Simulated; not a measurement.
A generated cell, not matched to a known phase here, of Zn(HO)2: P-3m1 (No. 164), hP5; a = b = 3.187 Å, c = 4.503 Å, α = β = 90.00°, γ = 120.00°; Zn 1a (0.000, 0.000, 0.000); H 2d (0.667, 0.333, 0.445); O 2d (0.667, 0.333, 0.228). All values below come from PBEsol (plane waves to 420 eV, PAW, scalar-relativistic). Element references, the lowest calculated here: Zn (P6₃/mmc), O (C2/m, ferromagnetic, forced by one molecule a cell; α-O2 is antiferromagnetic), H (Pa-3, a generated molecular cell); gases are represented by their molecular solids.

Total energies (eV/atom, σ → 0; comparable only within this code, potentials and settings):

| phase | E (eV/atom) |
|---|---|
| Zn(HO)2 (P-3m1) | -886.935 |
| Zn (P6₃/mmc) | -3280.906 |
| O (C2/m) | -558.299 |
| H (Pa-3) | -15.618 |

Question: What is the formation energy of this P-3m1 form of Zn(HO)2 from the elements?

Answer: E_f = -886.935 − [1 × (-3280.906) + 2 × (-15.618) + 2 × (-558.299)] / 5 = -1.19 eV/atom (-5.9 eV per formula unit).

A lower structure of this composition may exist.

Static energies, no anion corrections, no zero-point energy. Values are rounded to 0.01 eV/atom. Not shown to be the ambient phase of their composition (a lower form may be missing, and a cell relaxed within its start's symmetry can be a saddle point): Zn(HO)2 (P-3m1). The compounds carry no spin polarisation.
